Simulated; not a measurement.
# Property card for TaGa$_{3}$

TaGa$_{3}$:
```
CELL_PARAMETERS angstrom
      3.98905     0.00000     0.00000
      0.00000     3.98905     0.00000
      0.00000     0.00000     3.98905
ATOMIC_POSITIONS crystal
  Ga 0.00000 0.50000 0.50000
  Ga 0.50000 0.50000 0.00000
  Ga 0.50000 0.00000 0.50000
  Ta 0.00000 0.00000 0.00000
```

Space group Pm-3m (No. 221), Cu3Au type; conventional cell a = 3.9890 Å, b = 3.9890 Å, c = 3.9890 Å, α = 90.00°, β = 90.00°, γ = 90.00°.

Method: the unnamed program at the r²SCAN level (PAW). The cell and atoms are relaxed at this level. Other levels are named where they apply.

### Cell and energy

* **Volume per atom**: 15.87 Å³
* **Density**: 10.21 g/cm³
* **Formation energy from the elements (no fitted shifts)**: 0.026 eV/atom

### Electronic structure

* **Electronic character**: metallic (no gap)
* **Density of states at the Fermi level**: 0.56 states/eV per atom (mean over ±0.08 eV)
* **Gap with spin–orbit coupling**: none (metallic)

### Mechanics

Bulk modulus (Birch–Murnaghan fit): 1250 kbar
Pressure derivative B′: 4.5
Elastic constants (relaxed ions, GPa): C11 = 122, C12 = 130, C44 = 37.9
Mechanical stability: unstable (C has a negative eigenvalue)

### Charges

- Bader charges: Ga -0.26, Ta +0.77 e

The cell is a constructed one: a structure type filled with these elements; neither database checked (COD, Materials Project) lists it. COD files the formula under space group No. 139, so this cell is another polymorph or a model. Whether it is the stable phase at ambient conditions was not checked. The r²SCAN relaxation kept the symmetry of its start. No spin polarisation was allowed. As this level gives no gap, shear constants depend on the k-mesh and smearing (Fermi–Dirac, 0.1 eV here). The references are the lowest solids computed at this level, not always the standard phases. Spin–orbit coupling is left out wherever it is not named.

Potentials: the earlier of the program's two PAW sets. The files were generated under PBE; for other functionals the program regenerates the frozen cores, and for LDA and PBEsol the local potential too.
